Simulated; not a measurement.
Input:

Input:
```yaml
crystal:
  lattice:
    - [3.0226325034, 0.0, 0.0]
    - [-1.5113162517, 2.6176765342, 0.0]
    - [0.0, 0.0, 42.0]
  periodic: [true, true, false]
  atoms:
    - { symbol: O, position: [0.6666666667, 0.3333333333, 0.4067449156] }
    - { symbol: W, position: [0.3333333333, 0.6666666667, 0.4352083554] }
    - { symbol: C, position: [0.6666666667, 0.3333333333, 0.465199223] }
    - { symbol: Zr, position: [0.0, 0.0, 0.5] }
    - { symbol: C, position: [0.3333333333, 0.6666666667, 0.534800777] }
    - { symbol: W, position: [0.6666666667, 0.3333333333, 0.5647916446] }
    - { symbol: O, position: [0.3333333333, 0.6666666667, 0.5932550844] }
kpoints:
  mp_grid: { grid: [24, 24, 1] }
basis: { xc_grid: 2 }
hamiltonian:
  xc: pbe
  pseudopotentials: { kind: paw }
scf:
  occupations: { method: gaussian, width: 0.05 }
relax:
  f_tol: 0.002
  max_steps: 80
  cell: { stress_2d_tol: 0.01 }
output:
  eigenvalues: true
```

Output (shortened):

```
Pseudopotential: O, paw, valence charge 6
Pseudopotential: W, paw, valence charge 14
Pseudopotential: C, paw, valence charge 4
Pseudopotential: Zr, paw, valence charge 12
Functional definition: PBE
Crystal: 7 atoms, lattice volume = 332.316 Å³
Basis set: ecut = 420 eV, 6369 PW (Γ), exchange–correlation on 48×48×576 points (8 copies of the dense FFT grid, shifted against one another)
Bands: 37, of which v1, the nominal top of the filled ones, is band 30 counted from 1 (29 counted from 0)
Symmetry: 12 space group operations
Space group: P-3m1 (ITA 164), of the structure as read, at distance tolerance 6.9e-5 Å
k-points: 61 of 576
SCF iter   1: F=—  HF=-26592.384289 eV  |F-HF|=—  |Δ(HF+E_count)|=         —  Δρ=5.13e-3  dr2=1.38e-1  ethr=1.77e-3  ⟨swp⟩=11.5  Hψ=16182  notcnv=0  defer=8
preconditioner: auto → LDOS
SCF iter   2: F=—  HF=-26592.629672 eV  |F-HF|=—  |Δ(HF+E_count)|=   2.45e-1  Δρ=1.38e-2  dr2=1.61e0  ethr=2.30e-4  ⟨swp⟩=5.7  Hψ=7858  notcnv=0  defer=134  recentre
SCF iter   3: F=—  HF=-26592.372663 eV  |F-HF|=—  |Δ(HF+E_count)|=   2.57e-1  Δρ=2.67e-3  dr2=5.76e-2  ethr=2.30e-4  ⟨swp⟩=5.3  Hψ=6371  notcnv=0  defer=134
SCF iter   4: F=—  HF=-26592.366584 eV  |F-HF|=—  |Δ(HF+E_count)|=   6.08e-3  Δρ=9.82e-4  dr2=3.64e-3  ethr=9.60e-5  ⟨swp⟩=2.8  Hψ=4089  notcnv=0  defer=139
SCF iter   5: F=—  HF=-26592.367341 eV  |F-HF|=—  |Δ(HF+E_count)|=   7.57e-4  Δρ=3.65e-4  dr2=4.40e-4  ethr=6.07e-6  ⟨swp⟩=3.3  Hψ=4722  notcnv=0  defer=139
SCF iter   6: F=—  HF=-26592.367379 eV  |F-HF|=—  |Δ(HF+E_count)|=   3.76e-5  Δρ=1.27e-4  dr2=3.85e-5  ethr=7.33e-7  ⟨swp⟩=3.6  Hψ=4893  notcnv=0  defer=139
SCF iter   7: F=—  HF=-26592.367626 eV  |F-HF|=—  |Δ(HF+E_count)|=   2.47e-4  Δρ=3.92e-5  dr2=4.81e-6  ethr=6.42e-8  ⟨swp⟩=3.4  Hψ=4875  notcnv=0  defer=139
SCF iter   8: F=—  HF=-26592.367627 eV  |F-HF|=—  |Δ(HF+E_count)|=   1.13e-6  Δρ=1.18e-5  dr2=1.90e-7  ethr=8.01e-9  ⟨swp⟩=3.2  Hψ=4262  notcnv=0  defer=139
SCF iter   9: F=-26592.367627 eV  HF=-26592.367627 eV  |F-HF|=1.49e-8  |Δ(HF+E_count)|=   1.65e-7  Δρ=2.98e-6  dr2=1.49e-8  ethr=1.67e-10  ⟨swp⟩=20.2  Hψ=16784  notcnv=0
SCF 1 converged in 9 iterations: F = -26592.367627 eV  dr2 = 1.49e-8
relax step   1: F+E_penalty+E_count = -26592.36762717 eV  Δ(F+E_penalty+E_count) = +0.000e0 eV  max|allowed force component| = 8.920e-4 eV/Å  Δτ_max = 0.0000 Å  P = +0.016 N/m  Ω = 332.316 Å³  fix = [c, alpha, beta]  reactions: c +0.000 N/m  (9 SCF iters, dr2 …
Crystal: 7 atoms, lattice volume = 332.358 Å³
iter 1 solved again at ethr=2.93e-9 eV; its pass at ethr=3.10e-3 eV (dr2=1.76e-6 eV) is discarded
SCF iter   1: F=—  HF=-26592.367598 eV  |F-HF|=—  |Δ(HF+E_count)|=         —  Δρ=2.65e-5  dr2=1.68e-6  ethr=2.93e-9  ⟨swp⟩=4.7  Hψ=17100  notcnv=0
preconditioner: auto → LDOS
SCF iter   2: F=—  HF=-26592.367598 eV  |F-HF|=—  |Δ(HF+E_count)|=   7.72e-7  Δρ=2.79e-5  dr2=6.47e-6  ethr=2.80e-9  ⟨swp⟩=3.9  Hψ=5398  notcnv=0
SCF iter   3: F=—  HF=-26592.367597 eV  |F-HF|=—  |Δ(HF+E_count)|=   8.93e-7  Δρ=1.35e-5  dr2=1.24e-6  ethr=2.80e-9  ⟨swp⟩=3.1  Hψ=4229  notcnv=0
SCF iter   4: F=—  HF=-26592.367597 eV  |F-HF|=—  |Δ(HF+E_count)|=   1.84e-7  Δρ=4.43e-6  dr2=1.67e-7  ethr=2.07e-9  ⟨swp⟩=2.6  Hψ=3464  notcnv=0
SCF iter   5: F=—  HF=-26592.367597 eV  |F-HF|=—  |Δ(HF+E_count)|=   1.91e-8  Δρ=1.44e-6  dr2=2.35e-8  ethr=2.79e-10  ⟨swp⟩=3.4  Hψ=4296  notcnv=0
SCF iter   6: F=—  HF=-26592.367597 eV  |F-HF|=—  |Δ(HF+E_count)|=   2.32e-9  Δρ=4.86e-7  dr2=1.11e-9  ethr=3.92e-11  ⟨swp⟩=3.1  Hψ=4194  notcnv=0
SCF iter   7: F=-26592.367597 eV  HF=-26592.367597 eV  |F-HF|=3.64e-11  |Δ(HF+E_count)|=  5.46e-11  Δρ=1.85e-7  dr2=8.80e-11  ethr=1.00e-12  ⟨swp⟩=7.3  Hψ=15447  notcnv=0
SCF 2 converged in 7 iterations: F = -26592.367597 eV  dr2 = 8.80e-11
relax step   2: F+E_penalty+E_count = -26592.36759662 eV  Δ(F+E_penalty+E_count) = +3.055e-5 eV  max|allowed force component| = 1.536e-3 eV/Å  Δτ_max = 0.0004 Å  P = -0.018 N/m  Ω = 332.358 Å³  energy of the carried Pulay correction = -3.013e-5 eV  fix = [c, …
Crystal: 7 atoms, lattice volume = 332.334 Å³
iter 1 solved again at ethr=1.25e-9 eV; its pass at ethr=3.10e-3 eV (dr2=7.50e-7 eV) is discarded
SCF iter   1: F=—  HF=-26592.367617 eV  |F-HF|=—  |Δ(HF+E_count)|=         —  Δρ=1.80e-5  dr2=7.30e-7  ethr=1.25e-9  ⟨swp⟩=4.5  Hψ=17157  notcnv=0
preconditioner: auto → LDOS
SCF iter   2: F=—  HF=-26592.367615 eV  |F-HF|=—  |Δ(HF+E_count)|=   1.88e-6  Δρ=1.48e-5  dr2=3.22e-6  ethr=1.22e-9  ⟨swp⟩=3.5  Hψ=4587  notcnv=0
SCF iter   3: F=—  HF=-26592.367615 eV  |F-HF|=—  |Δ(HF+E_count)|=   3.04e-7  Δρ=7.29e-6  dr2=1.13e-6  ethr=1.22e-9  ⟨swp⟩=3.4  Hψ=4331  notcnv=0
SCF iter   4: F=—  HF=-26592.367614 eV  |F-HF|=—  |Δ(HF+E_count)|=   9.72e-8  Δρ=4.71e-6  dr2=1.26e-7  ethr=1.22e-9  ⟨swp⟩=2.4  Hψ=3287  notcnv=0
SCF iter   5: F=—  HF=-26592.367614 eV  |F-HF|=—  |Δ(HF+E_count)|=   2.11e-8  Δρ=1.11e-6  dr2=8.48e-9  ethr=2.10e-10  ⟨swp⟩=3.1  Hψ=3853  notcnv=0
SCF iter   6: F=—  HF=-26592.367614 eV  |F-HF|=—  |Δ(HF+E_count)|=   1.19e-9  Δρ=2.91e-7  dr2=1.52e-10  ethr=1.41e-11  ⟨swp⟩=3.4  Hψ=4690  notcnv=0
SCF iter   7: F=—  HF=-26592.367614 eV  |F-HF|=—  |Δ(HF+E_count)|=  8.00e-11  Δρ=1.05e-7  dr2=1.01e-11  ethr=2.53e-13 (applied; sched 1.00e-12)  ⟨swp⟩=3.5  Hψ=5215  notcnv=0
SCF iter   8: F=—  HF=-26592.367614 eV  |F-HF|=—  |Δ(HF+E_count)|=  9.46e-11  Δρ=2.77e-8  dr2=9.40e-13  ethr=1.69e-14 (applied; sched 1.00e-12)  ⟨swp⟩=3.8  Hψ=5702  notcnv=0
SCF iter   9: F=-26592.367614 eV  HF=-26592.367614 eV  |F-HF|=3.64e-11  |Δ(HF+E_count)|=  1.82e-11  Δρ=4.82e-9  dr2=6.11e-14  ethr=1.00e-12  ⟨swp⟩=11.1  Hψ=15784  notcnv=0
SCF 3 converged in 9 iterations: F = -26592.367614 eV  dr2 = 6.11e-14
relax step   3: F+E_penalty+E_count = -26592.36761441 eV  Δ(F+E_penalty+E_count) = +1.276e-5 eV  max|allowed force component| = 3.598e-4 eV/Å  Δτ_max = 0.0001 Å  P =  0.000 N/m  Ω = 332.334 Å³  energy of the carried Pulay correction = -1.308e-5 eV  fix = [c, …
Crystal: 7 atoms, lattice volume = 332.334 Å³
iter 1 solved again at ethr=1.09e-7 eV; its pass at ethr=3.10e-3 eV (dr2=6.52e-5 eV) is discarded
SCF iter   1: F=—  HF=-26592.367387 eV  |F-HF|=—  |Δ(HF+E_count)|=         —  Δρ=1.29e-6  dr2=3.55e-9  ethr=1.09e-7  ⟨swp⟩=8.3  Hψ=28935  notcnv=0
preconditioner: auto → LDOS
SCF iter   2: F=—  HF=-26592.367625 eV  |F-HF|=—  |Δ(HF+E_count)|=   2.38e-4  Δρ=3.23e-6  dr2=4.25e-8  ethr=5.91e-12  ⟨swp⟩=8.6  Hψ=12662  notcnv=0
SCF iter   3: F=—  HF=-26592.367625 eV  |F-HF|=—  |Δ(HF+E_count)|=   5.96e-9  Δρ=9.78e-7  dr2=7.54e-9  ethr=5.91e-12  ⟨swp⟩=4.9  Hψ=6131  notcnv=0
SCF iter   4: F=—  HF=-26592.367625 eV  |F-HF|=—  |Δ(HF+E_count)|=  7.82e-10  Δρ=6.69e-7  dr2=1.02e-9  ethr=5.91e-12  ⟨swp⟩=3.1  Hψ=3819  notcnv=0
SCF iter   5: F=—  HF=-26592.367625 eV  |F-HF|=—  |Δ(HF+E_count)|=  1.46e-11  Δρ=5.52e-7  dr2=6.57e-10  ethr=1.69e-12  ⟨swp⟩=2.5  Hψ=4259  notcnv=0
SCF iter   6: F=—  HF=-26592.367625 eV  |F-HF|=—  |Δ(HF+E_count)|=  1.82e-10  Δρ=3.41e-7  dr2=2.50e-10  ethr=1.09e-12  ⟨swp⟩=2.1  Hψ=3530  notcnv=0
SCF iter   7: F=—  HF=-26592.367625 eV  |F-HF|=—  |Δ(HF+E_count)|=  4.73e-11  Δρ=4.58e-8  dr2=3.55e-12  ethr=4.17e-13 (applied; sched 1.00e-12)  ⟨swp⟩=3.5  Hψ=5125  notcnv=0
SCF iter   8: F=—  HF=-26592.367625 eV  |F-HF|=—  |Δ(HF+E_count)|=  4.00e-11  Δρ=3.27e-8  dr2=3.07e-12  ethr=5.91e-15 (applied; sched 1.00e-12)  ⟨swp⟩=4.0  Hψ=6295  notcnv=0
SCF iter   9: F=-26592.367625 eV  HF=-26592.367625 eV  |F-HF|=8.73e-11  |Δ(HF+E_count)|=  8.37e-11  Δρ=7.32e-9  dr2=1.26e-13  ethr=1.00e-12  ⟨swp⟩=8.9  Hψ=15775  notcnv=0
SCF 4 converged in 9 iterations: F = -26592.367625 eV  dr2 = 1.26e-13
relax step   4: F+E_penalty+E_count = -26592.36762490 eV  Δ(F+E_penalty+E_count) = -1.049e-5 eV  max|allowed force component| = 3.583e-4 eV/Å  Δτ_max = 0.0000 Å  P = +0.000 N/m  Ω = 332.334 Å³  fix = [c, alpha, beta]  reactions: c +0.000 N/m  stress off …
basis re-selected at this cell: Δ(F+E_penalty+E_count) = -1.049e-5 eV, ΔP = +0.000 N/m vs the last step
the relaxation is at rest under the 12 symmetry operations that the run kept from its start: a minimum is not shown …
SCF converged after 9 iterations
Free energy (F): -26592.367625 eV
Harris-Foulkes:  -26592.367625 eV  (|F-HF|=8.73e-11)
Internal energy: -26592.367439 eV  (E = F + TS)
E sigma→0 (E₀):  -26592.367532 eV
Entropy (-TS):   -0.000185 eV (-0.026 meV/atom)
Fermi energy:    -6.222880 eV
--- Per-component energies (eV) ---
  E_band       = -1666.719969
  E_kinetic    = 1766.214538
  E_local      = -309176.612522  (includes V_loc(G=0)·N_el)
  E_nonlocal   = 225.217067
  E_hartree    = 153455.127136
  E_xc         = -942.523367
  E_vxc        = -980.343806  (∫ρ·V_xc dr)
  E_paw        = -20590.491232  (= ΣΔE_a)
  E_vpaw       = -411.454166  (= ΣTr[D̂ρ^β])
  E_aug_tail   = 0.004679  (compensation charges beyond the density's cutoff)
  E_ewald      = 148670.696261
  E_smearing   = -0.000185  (= −TS)
  E_closure    = 0.000000  (closes the sum)
  Σ components = -26592.367625   (vs F -26592.367625, Δ=0.00e0)
  [band-id]    e_kinetic+e_local+e_nonlocal+2·e_hartree+e_vxc+e_vpaw+e_augmentation_tail = -1666.719938   (vs E_band -1666.719969, Δ=3.08e-5)
--- Forces (eV/Å), atoms counted from 1 ---
  atom   1  O      0.00000000     0.00000000    -0.00009521
  atom   2  W      0.00000000     0.00000000    -0.00007333
  atom   3  C      0.00000000     0.00000000     0.00035832
  atom   4  Zr     0.00000000     0.00000000     0.00000000
  atom   5  C      0.00000000     0.00000000    -0.00035832
  atom   6  W      0.00000000     0.00000000     0.00007333
  atom   7  O      0.00000000     0.00000000     0.00009521
  max |Σ_I F_I| component: 3.70e-17 eV/Å
--- 2D stress c σ (N/m, compression-positive) ---
        0.000095       0.000000       0.000000
        0.000000       0.000095       0.000000
        0.000000       0.000000       0.000000
  P = ½ c Tr σ = 0.0001 N/m
--- Band table (eV; the first three rows and the last of 61) ---
  k-point 0: bands = ["-81.5727", "-81.5727", "-55.6115", "-45.8648", "-45.8613", "-45.5545", "-45.5545", "-45.5545", "-45.5545", "-33.9962", "-33.0610", "-33.0610", "-25.8828", "-25.8675", "-19.5365", "-18.3004", "-14.2277", "-12.9309", "-11.7399", …
  k-point 1: bands = ["-81.5721", "-81.5721", "-55.6081", "-45.8629", "-45.8595", "-45.5648", "-45.5648", "-45.5568", "-45.5568", "-33.9907", "-33.0878", "-33.0665", "-25.8706", "-25.8560", "-19.5092", "-18.2973", "-14.1815", "-12.9192", "-11.7935", …
  k-point 2: bands = ["-81.5703", "-81.5703", "-55.5980", "-45.8574", "-45.8542", "-45.5950", "-45.5949", "-45.5634", "-45.5634", "-33.9745", "-33.1656", "-33.0827", "-25.8353", "-25.8227", "-19.4291", "-18.2886", "-14.0472", "-12.8839", "-11.9414", …
  k-point 60: bands = ["-81.5334", "-81.5334", "-55.3801", "-45.9943", "-45.9943", "-45.9196", "-45.9189", "-45.7398", "-45.7398", "-34.0579", "-34.0579", "-33.6179", "-25.2569", "-25.2569", "-17.7273", "-17.7273", "-13.5309", "-13.1227", "-12.6423", …
--- Relaxed structure (3 steps of the walk, 2 accepted, 1 SCFs on fresh bases) ---
  F+E_penalty+E_count = -26592.36762490 eV   max|allowed force component| = 3.583e-4 eV/Å   (the final SCF, on the basis selected at the relaxed cell)
  cell:  # Å, volume = 332.3340 Å³
    - [3.0227163594035154, 0.0, -1.9346210717099506e-83]
    - [-1.5113581797017577, 2.6177491556782577, -2.6751955759779307e-84]
    - [-2.6881893488930344e-82, -1.9812556382326806e-82, 42.0]
  atoms:
    - { symbol: O, position: [0.6666666666666667, 0.33333333333333337, 0.4067478129091991] }
    - { symbol: W, position: [0.33333333333333337, 0.6666666666666667, 0.43520976393788136] }
    - { symbol: C, position: [0.6666666666666667, 0.33333333333333337, 0.4652008234955223] }
    - { symbol: Zr, position: [0.0, 3.5007246313689374e-51, 0.5] }
    - { symbol: C, position: [0.33333333333333337, 0.6666666666666667, 0.5347991765044777] }
    - { symbol: W, position: [0.6666666666666667, 0.33333333333333337, 0.5647902360621188] }
    - { symbol: O, position: [0.33333333333333337, 0.6666666666666667, 0.5932521870908009] }
```

Cost: about 5 core-minutes (a rough figure) on shared cores.

The layer was typed in or built on a layer type; whether it exists free-standing was not checked. Symmetry was held in the PBE relaxation; its stability against distortions is not shown here. No spin polarisation was allowed. No Hubbard U is applied. Scalar-relativistic: spin–orbit coupling is off unless named, which matters more the heavier the elements.

Potentials: the later of the program's two PAW sets.

The program is a plane-wave DFT code.
